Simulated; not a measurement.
## Is this SnTe3 stable against decomposition?

Computed with an electronic-structure code, DFT PBE, scalar-relativistic, plane waves, PAW. Settings: cutoff 420 eV, Γ-centred meshes spaced at most about 0.3 Å⁻¹, and about 0.25 Å⁻¹ or finer for metals (2π included), Gaussian smearing. No spin polarisation.

Formation energies are uncorrected and refer to the elements' standard structures at the same level. The references include grey tin.

These are static total energies at zero pressure. These runs have no spin–orbit coupling, which can matter for Te. The reference form of Te is held partly by dispersion forces, which this level lacks.

The competitors are the elements and 3 reference phases of this chemical system (from databases or known types: Sn3Te, SnTe, SnTe3), relaxed at the same level; other known phases may be missing.

The candidate was reached from: random cell.

```yaml
crystal:
  lattice:
    - [-2.18425, 3.08975, 5.03715]
    - [2.18425, -3.08975, 5.03715]
    - [2.18425, 3.08975, -5.03715]
  atoms:
    - { symbol: Sn, position: [0.50000, 0.00000, 0.50000] }
    - { symbol: Te, position: [0.00000, 0.00000, 0.00000] }
    - { symbol: Te, position: [0.29153, 0.29153, 0.00000] }
    - { symbol: Te, position: [0.70847, 0.70847, 0.00000] }
```

Task: Into what would it decompose?

Result: Its formation energy is 0.056 eV/atom. The lowest competing mixture at this composition is this:

| phase | space group | source | share of atoms | ΔE_f (eV/atom) |
| --- | --- | --- | --- | --- |
| Te | - | element | 0.5000 | 0.000 |
| SnTe | Fm-3m (No. 225) | Materials Project | 0.5000 | -0.288 |

The mixture lies at -0.144 eV/atom, and the candidate lies 200 meV/atom above it. The candidate matches no cell in the subsets of the Crystallography Open Database and the Materials Project at hand. It is metastable at best. Whether it is a true minimum wasn't tested by phonons. It holds Te–Te units of three or more atoms (shortest 2.94 Å).
